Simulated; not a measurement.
Data sheet: LiOsO3 (DFT)

LiOsO$_{3}$:
```
LiOsO3
1.0
    2.51833     1.45396     4.40876
   -2.51833     1.45396     4.40876
    0.00000    -2.90792     4.40876
Li Os O
2 2 6
Direct
  0.71575   0.71575   0.71575
  0.21575   0.21575   0.21575
  0.49979   0.49979   0.49979
  0.99979   0.99979   0.99979
  0.37974   0.12127   0.75563
  0.75563   0.37974   0.12127
  0.12127   0.75563   0.37974
  0.25563   0.62127   0.87974
  0.87974   0.25563   0.62127
  0.62127   0.87974   0.25563
```
The run is spin-polarised; directions of the spins, atom by atom: 0 0 ↓ ↑ 0 0 0 0 0 0.

Space group R3c (No. 161); conventional cell a = b = 5.037 Å, c = 13.226 Å, α = β = 90.00°, γ = 120.00°.

Method: the unnamed program at the PBEsol level (PAW). Structure relaxed to zero pressure with the same functional. Other levels are named where they apply.

**Cell and energy**

| Item | Result |
|---|---|
| Volume per atom | 9.69 Å³ |
| Density | 8.41 g/cm³ |
| Formation energy from the elements (no fitted shifts) | -1.38 eV/atom |

**Electronic structure**

| Property | Value |
|---|---|
| Electronic character | metallic (no gap) |
| Density of states at the Fermi level | 0.18 states/eV per atom (mean over ±0.08 eV) |

**Magnetism**

| Item | Value |
|---|---|
| Magnetic order | antiferromagnetic |
| Net moment | 0.00 μB per atom |

**Mechanics**

| Item | Result |
|---|---|
| Bulk modulus (Birch–Murnaghan fit) | 165 GPa |
| Pressure derivative B′ | 3.4 |

The first step of the workflow began from a Materials Project structure, measured or hypothetical; the Crystallography Open Database copy checked does not list it. Whether it is the stable phase at ambient conditions was not checked. The cell was relaxed with PBEsol under the symmetry of its start, as lowered by the spin order; whether a distortion lowers the energy is not shown. The final state is antiferromagnetic, chosen from 5 collinear starts compared on coarse meshes (ties went to the first, and starts can fall back to one state), not a proven ground state. No Hubbard U is applied. Point labels and valley counts follow the cell and symmetry of the run, lower than the named group. The references are the lowest solids computed at this level, not always the standard phases (solids in place of the gases). Scalar-relativistic: spin–orbit coupling is off unless named, which matters more the heavier the elements.

Potentials: the earlier of the program's two PAW sets. The files were generated under PBE; for other functionals the program regenerates the frozen cores, and for LDA and PBEsol the local potential too.
